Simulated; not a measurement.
Here is the system:

SrTiO3:
```yaml
crystal:
  lattice:
    - [-2.74391, 2.74391, 3.90462]
    - [2.74391, -2.74391, 3.90462]
    - [2.74391, 2.74391, -3.90462]
  atoms:
    - { symbol: Sr, position: [0.75000, 0.25000, 0.50000] }
    - { symbol: Sr, position: [0.25000, 0.75000, 0.50000] }
    - { symbol: Ti, position: [0.00000, 0.00000, 0.00000] }
    - { symbol: Ti, position: [0.50000, 0.50000, 0.00000] }
    - { symbol: O, position: [0.77464, 0.27464, 0.04929] }
    - { symbol: O, position: [0.22536, 0.72536, 0.95071] }
    - { symbol: O, position: [0.27464, 0.22536, 0.50000] }
    - { symbol: O, position: [0.72536, 0.77464, 0.50000] }
    - { symbol: O, position: [0.75000, 0.75000, 0.00000] }
    - { symbol: O, position: [0.25000, 0.25000, 0.00000] }
```

This is the PBEsol-relaxed structure.

All from the unnamed program at the PBEsol level (PAW), unless another level is named. Give the electronic dielectric constant ε∞ (DFPT).

6.32 (xx = yy), 6.35 (zz).

Predict the Born charges (a third of the trace).

Sr +2.54, Ti +7.28, O -3.28 to -3.26 e.

Space group I4/mcm. The first step of the workflow began from a Materials Project structure, measured or hypothetical; the Crystallography Open Database files this formula in space group No. 140, but the cells were not matched. It is not the phase usual at ambient conditions (space group No. 221). Symmetry was held in the PBEsol relaxation. At this level the phase is dynamically unstable (imaginary phonons). The run is not spin-polarised. Scalar-relativistic: spin–orbit coupling is off unless named, which matters more the heavier the elements.

Potentials: the earlier of the program's two PAW sets. The files were generated under PBE; for other functionals the program regenerates the frozen cores, and for LDA and PBEsol the local potential too.
